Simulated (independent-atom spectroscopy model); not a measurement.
# X-ray reflectivity of MgF₂ / MgO

Calculated: specular X-ray reflectivity by Parratt recursion with Névot-Croce roughness and Henke factors; no beam divergence or background; θ is the grazing angle of incidence, not 2θ. Photon energy 8047.8 eV; layers from the top.

```tsv
layer	density (g/cm³)	thickness (nm)	roughness of its top (nm)
MgF₂	2.75	1.67	0.56
MgO	3.58	substrate	0.56
```

(θ (°), log₁₀ R): (0.100, 0.00), (0.150, -0.01), (0.200, -0.01), (0.250, -0.02), (0.300, -0.76), (0.350, -1.31), (0.400, -1.69), (0.450, -1.99), (0.500, -2.25), (0.550, -2.49), (0.600, -2.70), (0.650, -2.90), (0.700, -3.10), (0.750, -3.28), (0.800, -3.46), (0.850, -3.64), (0.900, -3.81), (0.950, -3.97), (1.000, -4.13), (1.050, -4.29), (1.100, -4.45), (1.150, -4.59), (1.200, -4.73), (1.250, -4.86), (1.300, -4.98), (1.350, -5.08), (1.400, -5.18), (1.450, -5.26), (1.500, -5.34), (1.550, -5.41), (1.600, -5.47), (1.650, -5.53), (1.700, -5.58), (1.750, -5.64), (1.800, -5.70), (1.850, -5.76), (1.900, -5.82), (1.950, -5.88), (2.000, -5.95), (2.050, -6.01)

The reflectivity stays below one half from 0.3° on. Away from its ends the grid shows no minima deeper than 0.02 in log₁₀ R, and log₁₀ R is -6.0 at 2.05°.
